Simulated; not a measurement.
Li in Fd-3m

Space group Fd-3m, origin choice 1 (No. 227); a = b = c = 5.9304 Å, α = β = γ = 90.00°

| atom | site | symmetry | x | y | z |
|---|---|---|---|---|---|
| Li | 8a | -43m | 0.0000 | 0.0000 | 0.0000 |

**Question.** How many optical modes are there at Γ, of which symmetry, and which show in IR and Raman spectra?

**Answer.** Point group m-3m, 2 atoms in the primitive cell, 6 modes. Γ = T2g + T1u. Acoustic: T1u. IR active: none. Raman active: T2g. Silent: none. (Labels as in phonopy's character tables, standard setting.)

**Question.** Can this crystal be polar, piezoelectric or chiral, and how many independent tensor components has it?

**Answer.** 
| Quantity | Result |
|---|---|
| Point group | m-3m |
| Centre of inversion | yes |
| Chiral (Sohncke) group | no |
| Spontaneous polarisation | forbidden |
| Dielectric tensor | 1 independent; non-zero ε11, ε22, ε33 |
| Piezoelectric tensor | all zero |
| Elastic tensor | 3 independent; non-zero C11, C12, C13, C22, C23, C33, C44, C55, C66 |

(Cartesian frame: a along x, b in the xy plane; Voigt indices.)

Cell and atoms are relaxed ones (r2SCAN, not spin-polarised, no dispersion term). These elements were put into this structure type; it need not be a real phase. Worked out with spglib and pymatgen to 0.01 Å.
